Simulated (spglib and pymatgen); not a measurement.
**RbBr in Fm-3m**

```cif
data_Br4Rb4
_chemical_formula_sum 'Rb4 Br4'
_space_group_name_H-M_alt 'Fm-3m'
_space_group_IT_number 225
_space_group_name_Hall '-F 4 2 3'
_cell_length_a 6.91190
_cell_length_b 6.91190
_cell_length_c 6.91190
_cell_angle_alpha 90.000
_cell_angle_beta 90.000
_cell_angle_gamma 90.000
loop_
_atom_site_label
_atom_site_type_symbol
_atom_site_symmetry_multiplicity
_atom_site_Wyckoff_symbol
_atom_site_fract_x
_atom_site_fract_y
_atom_site_fract_z
_atom_site_occupancy
Rb1 Rb 4 a 0.00000 0.00000 0.00000 1
Br1 Br 4 b 0.50000 0.50000 0.50000 1
```

Q: How many optical modes are there at Γ, of which symmetry, and which show in IR and Raman spectra?

A: Point group m-3m, 2 atoms in the primitive cell, 6 modes. Γ = 2T1u. Acoustic: T1u. IR active: T1u. Raman active: none. Silent: none. (Labels as in phonopy's character tables, standard setting.)

The structure is the DFT-relaxed one (GGA, GGA+U or r2SCAN) of Materials Project entry mp-22867. Analysis: spglib and pymatgen, 0.01 Å.
